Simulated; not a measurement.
InAs:
```
InAs
1.0
    4.25013     0.00000     0.00000
   -2.12506     3.68072     0.00000
    0.00000     0.00000     6.98881
In As
2 2
Direct
  0.66667   0.33333   0.50063
  0.33333   0.66667   0.00063
  0.66667   0.33333   0.87487
  0.33333   0.66667   0.37487
```

Relaxed with LDA. Special points in fractions of this cell's reciprocal vectors: Γ (0.000, 0.000, 0.000); M (0.500, 0.000, 0.000); K (0.333, 0.333, 0.000); A (0.000, 0.000, 0.500); L (0.500, 0.000, 0.500); H (0.333, 0.333, 0.500).

### Question
List the band energies nearest the Fermi level at these points for the unnamed program at the LDA level (PAW).

### Answer
In eV from the Fermi level; about four levels below and three above (degenerate sets whole), none deeper than 8.9 eV; points with the same levels are listed once.

| k | below | above |
|---|---|---|
| Γ | -0.37 -0.11 0.00 0.00 | 0.58 3.67 3.67 |
| M | -3.60 -2.41 -2.06 -1.06 | 1.48 1.99 3.52 |
| K | -3.97 -2.65 -2.65 -2.41 | 2.35 4.10 4.10 |
| A | -0.60 -0.60 -0.60 -0.60 | 1.15 1.15 4.34 4.34 4.34 4.34 |
| L | -1.94 -1.94 -1.84 -1.84 | 1.26 1.26 3.04 3.04 |
| H | -3.34 -3.34 -1.54 -1.54 | 2.03 2.03 4.46 4.46 |

Space group P6_3mc (wurtzite). The workflow started from a Materials Project entry (that database holds measured and hypothetical structures alike); the Crystallography Open Database copy checked does not list it. It is not the phase usual at ambient conditions (space group No. 216). The cell was relaxed with LDA under the symmetry of its start; whether a distortion lowers the energy is not shown. The Fermi level of a semimetal is unsure by some 0.05 eV on such meshes. Scalar-relativistic: spin–orbit coupling is off unless named, which matters more the heavier the elements.

Potentials: the later of the program's two PAW sets.
